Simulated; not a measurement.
Here is the system:

RuRhN2:
```cif
data_N2RhRu
_chemical_formula_sum 'Ru1 Rh1 N2'
_space_group_name_H-M_alt 'P 1'
_space_group_IT_number 1
_cell_length_a 6.58262
_cell_length_b 6.58262
_cell_length_c 6.58262
_cell_angle_alpha 24.183
_cell_angle_beta 24.183
_cell_angle_gamma 24.183
loop_
_space_group_symop_operation_xyz
  'x, y, z'
loop_
_atom_site_label
_atom_site_type_symbol
_atom_site_fract_x
_atom_site_fract_y
_atom_site_fract_z
_atom_site_occupancy
Ru1 Ru 0.50000 0.50000 0.50000 1
Rh1 Rh 0.00000 0.00000 0.00000 1
N1 N 0.90028 0.90028 0.90028 1
N2 N 0.09972 0.09972 0.09972 1
```
The run is spin-polarised; directions of the spins, atom by atom: 0 0 0 0.

This is the PBEsol-relaxed structure.

Question: All from plane-wave PAW PBEsol, unless another level is named. Estimate the electronic character.

Answer: metallic (no gap).

Question: And the density of states at the Fermi level?

Answer: 1.00 states/eV per atom (mean over ±0.08 eV).

Question: Give the formation energy from the elements (no fitted shifts).

Answer: 0.35 eV/atom.

Space group R-3m. The start of the workflow was typed in or built on a structure type; neither database checked (COD, Materials Project) lists it. Its standing as an ambient phase is unchecked. The cell was relaxed with PBEsol under the symmetry of its start; its stability against distortions is not shown here. The final state is ferromagnetic, the only order run, not a proven ground state. Its formation energy is positive at this level, so the cell may be metastable or incomplete. No Hubbard U is applied. The references are the lowest solids computed at this level, not always the standard phases (solids in place of the gases). Scalar-relativistic: spin–orbit coupling is off unless named, which matters more the heavier the elements.

Potentials: the later of the program's two PAW sets.
